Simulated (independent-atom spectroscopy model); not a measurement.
Rb₂Pr₂MgW₄O₁₆: photoelectron survey

Material: Rb₂Pr₂MgW₄O₁₆, density 6.659 g/cm³ (from a DFT-relaxed cell). Simulated without chemical shifts from Dirac-Slater cross sections, dipole angular factors and TPP-2M paths; analyser transmission is flat. The TPP-2M gap parameter is set to 0, which shortens the paths if the solid is an insulator. Listed are full shells bound by more than 14 eV, with kinetic energy above 150 eV and area above 1 % of the strongest (a doublet is listed only if both partners pass the cuts on binding and kinetic energy, and then whole if its stronger partner passes 1 %); Auger lines and the 2s levels of N, O and F are left out, and shallow levels are bands in real solids.

Input settings:

```yaml
task: "xps"
elements: ["Rb", "Pr", "Mg", "W", "O"]
counts: [2, 2, 1, 4, 16]
density: 6.659   # g/cm^3
photon_energy: 1486.7   # eV
source_analyser_angle: 54.7   # deg
valence_electrons: 142
tpp_gap_parameter: 0.0   # eV
```

Conditions: photon energy 1486.7 eV, 54.7° between source and analyser.

```
binding energy (eV)  assignment  relative intensity
               15.3    Rb 4p3/2                 2.4
               16.3    Rb 4p1/2                 1.3
               22.3       Pr 5p                 4.0
               30.5       Rb 4s                 1.5
               31.4     W 4f7/2                63.4
               33.6     W 4f5/2                49.9
               36.8     W 5p3/2                 9.5
               37.4       Pr 5s                 1.4
               45.3     W 5p1/2                 4.3
               75.6        W 5s                 4.4
               88.6       Mg 2s                 1.6
              112.0    Rb 3d5/2                13.9
              113.0    Rb 3d3/2                 9.6
              115.1       Pr 4d                41.8
              217.6    Pr 4p3/2                16.7
              236.3    Pr 4p1/2                 8.0
              239.1    Rb 3p3/2                20.9
              243.5     W 4d5/2               100.0
              248.7    Rb 3p1/2                10.8
              255.9     W 4d3/2                68.6
              304.5       Pr 4s                 6.5
              326.7       Rb 3s                 8.8
              423.6     W 4p3/2                48.0
              490.4     W 4p1/2                18.5
              532.0        O 1s                99.0
              594.1        W 4s                14.9
              928.8    Pr 3d5/2                93.7
              948.3    Pr 3d3/2                63.1
             1303.0       Mg 1s                 8.4
```

Task: How do the shares of the listed intensity compare with the atomic fractions?

Result: W: 48.0 % of the intensity, 16.0 % of the atoms; Pr: 29.6 % of the intensity, 8.0 % of the atoms; O: 12.5 % of the intensity, 64.0 % of the atoms; Rb: 8.7 % of the intensity, 8.0 % of the atoms; Mg: 1.3 % of the intensity, 4.0 % of the atoms. Subshell cross sections and mean free paths differ from peak to peak.
